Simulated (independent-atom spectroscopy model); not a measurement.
## Ion backscattering of MgTi₄S₈

Material: MgTi₄S₈, density 3.137 g/cm³ (from a DFT-relaxed cell). Simulated ion backscattering from a thin film (Rutherford cross sections with L'Ecuyer screening, mean atomic weights, no energy loss or resonances); ideal resolution, and atoms about as light as the ion give no peak.

Input settings:

```yaml
task: "rbs"
elements: ["Mg", "Ti", "S"]
counts: [1, 4, 8]
density: 3.137   # g/cm^3
ion: "He"
ion_energy: 1.5   # MeV
scattering_angle: 120   # deg
```

Conditions: 1.5 MeV ⁴He ions, scattering angle 120°.

| energy (keV) | assignment | relative intensity | kinematic factor | cross section (b/sr) |
| --- | --- | --- | --- | --- |
| 911 | Mg | 6.9 | 0.6070 | 0.571 |
| 1029 | S | 100.0 | 0.6861 | 1.03 |
| 1166 | Ti | 95.3 | 0.7776 | 1.96 |

Task: How do the shares of the listed intensity compare with the atomic fractions?

Result: S: 49.4 % of the intensity, 61.5 % of the atoms; Ti: 47.1 % of the intensity, 30.8 % of the atoms; Mg: 3.4 % of the intensity, 7.7 % of the atoms. The Rutherford cross section grows roughly as Z².
